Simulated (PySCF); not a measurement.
## What different calculations give for MgO (SMILES [O]=[Mg])

**Molecular properties.** Dipole moment: 7.47 D (B3LYP/def2-TZVPD, PySCF) [1]. Dipole moment: 7.99 D (CAM-B3LYP/def2-TZVPD, PySCF) [1]. Dipole moment: 7.99 D (M06-2X/def2-TZVPD, PySCF) [2]. Dipole moment: 7.06 D (PBE/def2-TZVPD, PySCF) [2]. Dipole moment: 7.05 D (PBE/def2-TZVPD, PySCF) [1]. Highest occupied level: -5.98 eV (B3LYP/def2-TZVPD, PySCF) [1]. Highest occupied level: -7.53 eV (CAM-B3LYP/def2-TZVPD, PySCF) [1]. Highest occupied level: -7.67 eV (M06-2X/def2-TZVPD, PySCF) [2]. Highest occupied level: -4.83 eV (PBE/def2-TZVPD, PySCF) [1]. Highest occupied level: -4.82 eV (PBE/def2-TZVPD, PySCF) [2]. Mean static polarisability: 53.0 bohr³ (B3LYP/def2-TZVPD, PySCF) [1]. Mean static polarisability: 51.8 bohr³ (CAM-B3LYP/def2-TZVPD, PySCF) [1]. Mean static polarisability: 46.1 bohr³ (M06-2X/def2-TZVPD, PySCF) [2]. Mean static polarisability: 54.1 bohr³ (PBE/def2-TZVPD, PySCF) [2]. Mean static polarisability: 54.0 bohr³ (PBE/def2-TZVPD, PySCF) [1]. Orbital gap: 2.09 eV (B3LYP/def2-TZVPD, PySCF) [1]. Orbital gap: 4.71 eV (CAM-B3LYP/def2-TZVPD, PySCF) [1]. Orbital gap: 4.62 eV (M06-2X/def2-TZVPD, PySCF) [2]. Orbital gap: 0.51 eV (PBE/def2-TZVPD, PySCF) [2]. Orbital gap: 0.52 eV (PBE/def2-TZVPD, PySCF) [1].

[1] gas phase, geometry r2SCAN-D4/def2-TZVPD. [2] gas phase, geometry B3LYP-D3(BJ)/def2-TZVPD.

Levels differ between rows, so values are not all on one footing.
